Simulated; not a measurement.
Data:

NbN:
Space group P6₃/mmc (No. 194); a = 2.9343 Å, b = 2.9343 Å, c = 5.8611 Å, α = 90.00°, β = 90.00°, γ = 120.00°

| atom | site | symmetry | x | y | z |
|---|---|---|---|---|---|
| Nb | 2a | -3m. | 0.0000 | 0.0000 | 0.0000 |
| N | 2d | -6m2 | 0.6667 | 0.3333 | 0.2500 |

This is the PBE-relaxed structure.

Task: All from plane-wave PAW PBE, unless another level is named. Give the electronic character.

Result: metallic (no gap).

Task: And the formation energy from the elements (no fitted shifts)?

Result: -0.97 eV/atom.

Task: Predict the density of states at the Fermi level.

Result: 0.33 states/eV per atom (mean over ±0.08 eV).

Space group P6_3/mmc (NiAs type). The workflow started from a Materials Project entry (that database holds measured and hypothetical structures alike); the Crystallography Open Database files this formula in space group No. 194, but the cells were not matched. It is not the phase usual at ambient conditions (space group No. 225). The cell was relaxed with PBE under the symmetry of its start; its stability against distortions is not shown here. The run is not spin-polarised. The references are the lowest solids computed at this level, not always the standard phases (solids in place of the gases). Scalar-relativistic: spin–orbit coupling is off unless named, which matters more the heavier the elements.

Potentials: the later of the program's two PAW sets.
